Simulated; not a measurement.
A starting guess for Ru₃W:

```
CELL_PARAMETERS angstrom
      3.81878     0.00000     0.00000
      0.00000     3.81878     0.00000
      0.00000     0.00000     3.81878
ATOMIC_POSITIONS crystal
  Ru 0.00000 0.50000 0.50000
  Ru 0.50000 0.50000 0.00000
  Ru 0.50000 0.00000 0.50000
  W  0.00000 0.00000 0.00000
```

**Question.** What pressure does r²SCAN (plane waves, PAW) find here?

**Answer.** 4.1 GPa.

**Question.** Cell and atoms are relaxed under the start's symmetry. What changes?

**Answer.** The volume grows by 1.2 % and the energy changes by -2 meV/atom; space group Pm-3m. Structure at the end of this first relaxation, on a coarse k-mesh:
```
CELL_PARAMETERS angstrom
      3.83390     0.00000     0.00000
      0.00000     3.83390     0.00000
      0.00000     0.00000     3.83390
ATOMIC_POSITIONS crystal
  Ru 0.00000 0.50000 0.50000
  Ru 0.50000 0.50000 0.00000
  Ru 0.50000 0.00000 0.50000
  W  0.00000 0.00000 0.00000
```

The cell is a constructed one: a structure type filled with these elements; neither database checked (COD, Materials Project) lists it. Whether it is the stable phase at ambient conditions was not checked. The r²SCAN relaxation kept the symmetry of its start; whether a distortion lowers the energy is not shown. No spin polarisation was allowed. Spin–orbit coupling is left out wherever it is not named.

Potentials: the earlier of the program's two PAW sets. The files were generated under PBE; for other functionals the program regenerates the frozen cores, and for LDA and PBEsol the local potential too.
